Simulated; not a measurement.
Mn$_{3}$RhN (anti-perovskite, Pm-3m), PBEsol (plane waves, PAW), all energies at zero smearing, with the estimated change up to a 700 eV cutoff added, with one set of potentials and settings (totals compare only within such a set). Cell of 5 atoms (1 Rh, 3 Mn, 1 N): -18324.728 eV.

| element | reference phase | E (eV/atom) |
|---|---|---|
| Rh | Fm-3m, 1 atoms in the cell | -6338.7479 |
| Mn | I-43m, 29 atoms in the cell, spin-polarised | -3868.8262 |
| N | P2_13, 8 atoms in the cell | -378.4882 |

Formation energy per atom, worked out: (-18324.728 − 1×(-6338.7479) − 3×(-3868.8262) − 1×(-378.4882))/5 = -0.203 eV/atom (-20 kJ per mol of atoms), at 0 K, without zero-point energy or fitted corrections.

The workflow started from an entry of the Crystallography Open Database (COD). Whether it is the stable phase at ambient conditions was not checked. Symmetry was held in the PBEsol relaxation. At this level the phase is dynamically unstable (imaginary phonons). The workflow began spin-polarised and lost its moments. The volume moved by -17 % from the start of the relaxation. The volume fell by over 15 % from the filed cell, which may lack light atoms or belong to other conditions. The references are the lowest solids computed at this level, not always the standard phases (solids in place of the gases).

Potentials: the later of the program's two PAW sets.
